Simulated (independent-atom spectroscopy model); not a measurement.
Model calculation of the refractive index n = 1 − δ + i β from Henke atomic scattering factors, independent atoms; the tables cover 30 eV to 30 keV.

The intended calculation: Nb₄As₃, density 8.005 g/cm³, photon energy 676.8 eV.

Q: This was typed. What does the program do?

```yaml
formula: Nb4As3
density: -8.005   # g/cm3
photon_energy: 676.8   # eV
```

A: It refuses the input: density must be positive. The density has a minus sign. The sound input gives δ = 2.388e-03 and β = 1.048e-03.
